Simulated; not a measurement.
According to the unnamed program at the r²SCAN+D4 level (PAW), Si2MoN4 in the hexagonal phase (P6_3/mmc; Mo on 2c, N on 4f, Si on 4f, N on 4e) relaxes to a = 2.887 Å, c = 20.832 Å. Mo has 6 nearest neighbours from 2.08 Å (trigonal prismatic); Si has 4 nearest neighbours from 1.73 Å (tetrahedral); N on 4e has 3 nearest neighbours from 1.74 Å (trigonal pyramidal). Its formation energy from the elements is -1.13 eV/atom, with no fitted shifts.

It is gapped at this level: 1.84 eV (indirect). The valence maximum lies at Γ and the conduction minimum on the H–K line, 6 % of the way from H (4 equivalent valleys). The screened hybrid HSE06 puts the gap at 2.32 eV. Gap from r²SCAN+D4 with spin–orbit coupling: 1.84 eV. The hole mass is 1.1, 1.1, 1.4 mₑ (principal values). The magnetic state found is non-magnetic (starting moments vanished).

Bader charges are Mo +1.78, N -2.38 to -1.70, Si +3.19 e.

The start of the workflow was typed in or built on a structure type; neither database checked (COD, Materials Project) lists it. Its standing as an ambient phase is unchecked. The cell was relaxed with r²SCAN+D4 under the symmetry of its start; its stability against distortions is not shown here. The workflow began spin-polarised and lost its moments. The references are the lowest solids computed at this level, not always the standard phases (solids in place of the gases). Spin–orbit coupling is left out wherever it is not named.

Potentials: the later of the program's two PAW sets.
